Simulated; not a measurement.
**Data sheet: CoMo (DFT)**

CoMo:
```xyz
2
Lattice="2.6421 0.0000 0.0000 0.0000 2.6421 0.0000 0.0000 0.0000 3.7064" Properties=species:S:1:pos:R:3 pbc="T T T"
Co     0.0000     0.0000     0.0000
Mo     1.3211     1.3211     1.8532
```

Space group P4/mmm (No. 123), L1₀ or tetragonal B2; conventional cell a = b = 2.642 Å, c = 3.706 Å, α = β = γ = 90.00°.

Method: PBE in a plane-wave PAW code. Structure relaxed to zero pressure with the same functional. Other levels are named where they apply.

### Cell and energy

```json
{
  "volume_per_atom": "12.94 Å³",
  "density": "9.94 g/cm³",
  "Formation energy from the elements (no fitted shifts)": "2.2 kJ/mol-atom"
}
```

### Electronic structure

```json
{
 "electronic_character": "metallic (no gap)",
 "Density of states at the Fermi level": "0.61 states/eV per atom (mean over ±0.08 eV)",
 "Gap with spin–orbit coupling": "none (metallic)"
}
```

### Magnetism

```json
{
 "magnetic_order": "non-magnetic (starting moments vanished)"
}
```

### Mechanics

```json
{
  "Bulk modulus (Birch–Murnaghan fit)": "256 GPa",
  "Pressure derivative B′": "4.4"
}
```

The start of the workflow was typed in or built on a structure type; neither database checked (COD, Materials Project) lists it. Whether it is the stable phase at ambient conditions was not checked. The PBE relaxation kept the symmetry of its start; whether a distortion lowers the energy is not shown. The workflow began spin-polarised and lost its moments. Axis ratios of metals converge slowly with the k-mesh, so a and c are less sure than the volume. The references are the lowest solids computed at this level, not always the standard phases. Scalar-relativistic: spin–orbit coupling is off unless named, which matters more the heavier the elements.

Potentials: the later of the program's two PAW sets.
